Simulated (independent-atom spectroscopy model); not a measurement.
Simulated: refractive index n = 1 − δ + i β from Henke atomic scattering factors, independent atoms; the tables cover 30 eV to 30 keV.

The intended calculation: YNi₁₂B₆, density 7.407 g/cm³, photon energy 22162.9 eV.

Q: This was typed. What does the program do?

```yaml
formula: Y6Ni12B
density: 7.407   # g/cm3
photon_energy: 22162.9   # eV
```

A: It runs and returns δ = 2.895e-06, β = 1.180e-07. The atom counts were typed in reverse order, Y₆Ni₁₂B for YNi₁₂B₆. The sound input gives δ = 2.982e-06 and β = 8.151e-08.
